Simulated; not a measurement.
A distorted cell of BeSe (zinc blende):

```xyz
2
Lattice="0.0000 2.6642 2.6642 2.6642 0.0000 2.6642 2.6642 2.6642 0.0000" Properties=species:S:1:pos:R:3 pbc="T T T"
Se     3.9963     3.9963     3.9963
Be     0.0000     0.0000     0.0000
```

Level of theory: r2SCAN (plane waves to 500 eV, PAW, scalar-relativistic). k mesh 11×11×11 (Γ-centred), Fermi-Dirac smearing 0.05 eV. E stands for the smeared free energy. Stress and pressure are positive under compression. BeSe was relaxed with its symmetry unable to fall.

Q: Give the stress tensor in GPa and the pressure.

A: 
```
   -6.3      0.0      0.0
    0.0     -6.3      0.0
    0.0      0.0     -6.3
```
The pressure, a third of the trace, is -6.3 GPa.

Q: It is the relaxed cell scaled evenly to V/V₀ = 1.100, atoms relaxed where free. What is its energy relative to the relaxed cell?

A: 36.5 meV/atom.

(Under strain, the slope of the energy per volume gives the stress and its curvature an elastic modulus.)
